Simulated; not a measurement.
SnSe (rock salt, space group No. 225), the unnamed program at the PBE level (PAW), all energies at zero smearing, with the estimated change up to a 700 eV cutoff added, with one set of potentials and settings (totals compare only within such a set). Cell of 2 atoms (1 Sn, 1 Se): -11494.159 eV.

```
element              reference phase  E (eV/atom)
-------  ---------------------------  -----------
Sn        Fd-3m, 2 atoms in the cell   -6024.2128
Se       P3_121, 3 atoms in the cell   -5469.0798
```

Formation energy per atom, worked out: (-11494.159 − 1×(-6024.2128) − 1×(-5469.0798))/2 = -0.433 eV/atom (-42 kJ per mol of atoms), at 0 K, without zero-point energy or fitted corrections.

Space group Fm-3m (rock salt). The cell is a constructed one: a structure type filled with these elements; the Crystallography Open Database files this formula in space group No. 225, but the cells were not matched. It is not the phase usual at ambient conditions (space group No. 62). The cell was relaxed with PBE under the symmetry of its start; its stability against distortions is not shown here. The references are the lowest solids computed at this level, not always the standard phases. Scalar-relativistic: spin–orbit coupling is off unless named, which matters more the heavier the elements.

Potentials: the later of the program's two PAW sets.
